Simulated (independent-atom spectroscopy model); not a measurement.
## Li₈FeO₄F₂: electron-excited X-ray lines

Material: Li₈FeO₄F₂, density 2.43 g/cm³ (from a DFT-relaxed cell). Calculated thin-foil intensities (RBEB ionisation, xraylib yields and rates) for an ideal detector. Only a fixed set of main lines is modelled (Kα, Kβ; from Sc Lℓ, Lη, Lα, Lβ1-4,6,15, Lγ1-3; from Gd Mα and Mβ, which are rough), and Siegbahn partners within 80 eV are merged at their weighted mean. Lines under 0.5 % are left out.

Conditions: 200 keV beam, spectrum up to 20 keV.

```
energy (keV)  assignment  relative intensity
       0.525     O Kα1,2               100.0
       0.615       Fe Lℓ                 3.9
       0.628       Fe Lη                 1.0
       0.677     F Kα1,2                56.6
       0.704    Fe Lα1,2                36.3
       0.718      Fe Lβ1                10.4
       0.792    Fe Lβ3,4                 2.1
       6.400    Fe Kα1,2                49.5
       7.058    Fe Kβ1,3                 6.6
```

Q: How do the shares of the listed intensity compare with the atomic fractions?

A: Fe: 41.2 % of the intensity, 6.7 % of the atoms; O: 37.5 % of the intensity, 26.7 % of the atoms; F: 21.2 % of the intensity, 13.3 % of the atoms. Ionisation cross sections and fluorescence yields differ from line to line. No peak is listed for Li (not excited, outside the range or under the cut).
